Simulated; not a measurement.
The relaxed structure here is a generated cell of AlFe: the first start was made by placing the elements on the sites of a structure type, and the end was not matched to a known phase here, so it may be hypothetical. Known forms of AlFe include space group No. 221.

One stationary structure of AlFe. Level of theory: PBEsol (plane waves to 420 eV, PAW, scalar-relativistic).

```cif
data_Al6Fe6
_chemical_formula_sum 'Al6 Fe6'
_space_group_name_H-M_alt 'P 1'
_space_group_IT_number 1
_cell_length_a 4.12759
_cell_length_b 4.12759
_cell_length_c 10.18066
_cell_angle_alpha 90.000
_cell_angle_beta 90.000
_cell_angle_gamma 120.000
loop_
_space_group_symop_operation_xyz
  'x, y, z'
loop_
_atom_site_label
_atom_site_type_symbol
_atom_site_fract_x
_atom_site_fract_y
_atom_site_fract_z
_atom_site_occupancy
Al1 Al 0.33333 0.66667 0.75000 1
Al2 Al 0.66667 0.33333 0.25000 1
Al3 Al 0.33333 0.66667 0.02546 1
Al4 Al 0.66667 0.33333 0.52546 1
Al5 Al 0.66667 0.33333 0.97454 1
Al6 Al 0.33333 0.66667 0.47454 1
Fe1 Fe 0.33333 0.66667 0.25000 1
Fe2 Fe 0.66667 0.33333 0.75000 1
Fe3 Fe 0.00000 0.00000 0.12608 1
Fe4 Fe 0.00000 0.00000 0.62608 1
Fe5 Fe 0.00000 0.00000 0.87392 1
Fe6 Fe 0.00000 0.00000 0.37392 1
```

Task: Find the space group and the Wyckoff positions (tolerance 0.01 Å).

Result: Space group P6₃/mmc (No. 194); a = b = 4.1276 Å, c = 10.1807 Å, α = β = 90.00°, γ = 120.00°

| atom | site | symmetry | x | y | z |
|---|---|---|---|---|---|
| Al | 2d | -6m2 | 0.6667 | 0.3333 | 0.2500 |
| Al | 4f | 3m. | 0.3333 | 0.6667 | 0.0255 |
| Fe | 2c | -6m2 | 0.3333 | 0.6667 | 0.2500 |
| Fe | 4e | 3m. | 0.0000 | 0.0000 | 0.1261 |

Task: Give the shortest distances between elements (the closest pairs, up to four, under 3.6 Å).

Result: Al–Fe 2.29 Å; Al–Al 2.44 Å; Fe–Fe 2.52 Å.

```json
{
  "volume_per_atom": "12.52 Å³",
  "density": "5.49 g/cm³",
  "band_gap": "zero (metallic)",
  "Density of states at the Fermi level": "about 0.52 states/eV/atom (0.05 eV Fermi–Dirac broadening, 11×11×4 k-mesh)",
  "magnetic_moment": "net 0.88 μB/atom, ferromagnetic"
}
```

Spin state reached: ferromagnetic (net 0.88 μB/atom), from parallel starting moments; other spin orders were not run from this start.

The run could not lose the symmetry of its start, so the end can be a saddle point.
